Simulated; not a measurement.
Given:

TaRu:
```cif
data_RuTa
_chemical_formula_sum 'Ru1 Ta1'
_space_group_name_H-M_alt 'Pm-3m'
_space_group_IT_number 221
_space_group_name_Hall '-P 4 2 3'
_cell_length_a 3.17326
_cell_length_b 3.17326
_cell_length_c 3.17326
_cell_angle_alpha 90.000
_cell_angle_beta 90.000
_cell_angle_gamma 90.000
loop_
_atom_site_label
_atom_site_type_symbol
_atom_site_symmetry_multiplicity
_atom_site_Wyckoff_symbol
_atom_site_fract_x
_atom_site_fract_y
_atom_site_fract_z
_atom_site_occupancy
Ru1 Ru 1 a 0.00000 0.00000 0.00000 1
Ta1 Ta 1 b 0.50000 0.50000 0.50000 1
```

This is the PBE-relaxed structure.

Problem. All from the unnamed program at the PBE level (PAW), unless another level is named. Give the density of states at the Fermi level.

Solution. 1.8 states/eV per atom (mean over ±0.08 eV).

Problem. Give the formation energy from the elements (no fitted shifts).

Solution. -0.27 eV/atom.

The workflow started from an entry of the Crystallography Open Database (COD), which files this formula under 2 space groups. Whether it is the stable phase at ambient conditions was not checked. The cell was relaxed with PBE under the symmetry of its start; its stability against distortions is not shown here. No spin polarisation was allowed. The references are the lowest solids computed at this level, not always the standard phases. Spin–orbit coupling is left out wherever it is not named.

Potentials: the later of the program's two PAW sets.
